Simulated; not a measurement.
A scan (energy against volume; even scaling of the relaxed cell, symmetry kept) gave these values. Computed with PBEsol (plane waves to 420 eV, PAW, scalar-relativistic).

The bulk modulus at fixed cell shape B₀ (third-order Birch-Murnaghan fit) is 200 GPa, the pressure derivative B₀′ (fit) is 4.1 and the equilibrium volume of the fit is 9.00 Å³/atom.

Question: Of these crystals, all scanned alike, which one is it?
A. IrO₂ (rutile)
B. ZrPbO₃ (space group Amm2)
C. Al₂ZnSe₄ (space group I-4)
D. Al₂O₃ (space group R-3)

Answer: D, Al₂O₃ (space group R-3). The others have, for the bulk modulus at fixed cell shape: Al2ZnSe4 43.0 GPa, IrO2 306 GPa, ZrPbO3 134 GPa

All were relaxed with their symmetry unable to fall. IrO2 is run without spin polarisation and with no Hubbard U. Spin-orbit coupling is left out. This is one of several known forms of ZrPbO3; the measured ambient cells at hand have space group No. 55. This structure of Al2O3 comes from the Materials Project and wasn't matched to a measured cell, so whether it has been observed is unchecked; the measured ambient cells at hand have space group No. 167. ZrPbO3 is run without spin polarisation. With the shape held, the modulus is that of even scaling; a crystal free to change shape is softer.

(A scan under strain: stresses follow from slopes of the energy per volume, elastic moduli from its curvatures.)
